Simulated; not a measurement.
# How far is this Sr₃Al₂O from the hull?

These are results of DFT PBE, scalar-relativistic, plane waves, PAW, not measurements. Settings: cutoff 420 eV, Γ-centred meshes spaced at most about 0.3 Å⁻¹, and about 0.25 Å⁻¹ or finer for metals (2π included), Gaussian smearing. No spin polarisation.

Formation energies are uncorrected and refer to the elements' standard structures at the same level (O₂ as a molecule).

Temperature and zero-point effects are left out. A magnetic state wasn't ruled out in cells without spin, among them Sr3Al2O R-3m.

The competitors are the elements and 16 reference phases of this chemical system (from databases or known types, among them Al11O18, Al2O, Al2O3, Al2O5, AlO2, Sr12Al14O33, Sr2Al, Sr5Al9), relaxed at the same level; some compounds that the Crystallography Open Database lists (AlO, Sr2Al6O11) aren't among them, so the margin is a lower bound.

The candidate was reached from: Eu2Al3Ag type (R-3m).

Space group R-3m:H (No. 166). a = 7.220 Å, b = 7.220 Å, c = 10.881 Å, α = 90.00°, β = 90.00°, γ = 120.00°
| atom | site | symmetry | x | y | z |
| --- | --- | --- | --- | --- | --- |
| Sr | 9e | .2/m | 0.0000 | 0.5000 | 0.0000 |
| Al | 6c | 3m | 0.3333 | 0.6667 | 0.7765 |
| O | 3b | -3m | 0.3333 | 0.6667 | 0.1667 |

The lowest competing mixture at this composition:

```
 phase      space group   source  share of atoms  ΔE_f (eV/atom)
    Sr                -  element          0.1481           0.000
Sr5Al9   R-3m (No. 166)      COD          0.5185          -0.258
   SrO  Fm-3m (No. 225)      COD          0.3333          -2.719
```

Task: What are the hull's energy here, the candidate's formation energy and its margin?

Result: The hull lies at -1.040 eV/atom, the weighted sum of the last column. The candidate has -0.814 eV/atom, which is at least 0.23 eV/atom above it. The candidate matches no cell in the subsets of the Crystallography Open Database and the Materials Project at hand. A phase this far over the hull is unlikely to be made.
